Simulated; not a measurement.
WGeN₄Si:
```
CELL_PARAMETERS angstrom
      2.94033     0.00000     0.00000
     -1.47017     2.54640     0.00000
      0.00000     0.00000    41.00000
ATOMIC_POSITIONS crystal
  N  0.66667 0.33333 0.41284
  Si 0.00000 0.00000 0.42441
  N  0.00000 0.00000 0.46675
  W  0.33333 0.66667 0.49687
  N  0.00000 0.00000 0.52690
  Ge 0.00000 0.00000 0.57198
  N  0.66667 0.33333 0.58716
```
Free-standing layer in the xy plane with vacuum along z and no interaction between images.

In-plane strain on the r²SCAN+D4-relaxed layer, atoms relaxed; the unnamed program at the r²SCAN+D4 level (PAW). Band edges on the k-mesh, from the upper vacuum level. Strained cells keep their symmetry and size, so buckling under compression is not allowed; words on stability below refer to the unstrained layer.

```tsv
strain x / y (%)	ΔE (meV/atom)	tension xx (N/m)	tension yy (N/m)	thickness (Å)	VBM (eV)	CBM (eV)
-4 / -4	82.4	-33.43	-33.43	7.33	-6.24	-3.32
-2 / -2	19.8	-15.44	-15.44	7.23	-5.81	-3.49
-1 / 0	1.9	-5.66	-1.64	7.17	-5.56	-3.65
0 / 0	0.0	0.00	0.00	7.15	-5.49	-3.70
1 / 0	1.8	5.34	1.59	7.13	-5.43	-3.75
2 / 2	18.2	13.10	13.10	7.07	-5.28	-3.91
4 / 4	69.8	24.06	24.06	7.00	-5.18	-4.14
```

Space group P3m1 (Janus MA2Z4-type). The layer was typed in or built on a layer type; whether it exists free-standing was not checked. The r²SCAN+D4 relaxation kept the symmetry of its start; its stability against distortions is not shown here. No spin polarisation was allowed. Spin–orbit coupling is left out wherever it is not named.

Potentials: the later of the program's two PAW sets.

Edges and masses are those of Kohn–Sham bands, whose gap is no quasiparticle gap.
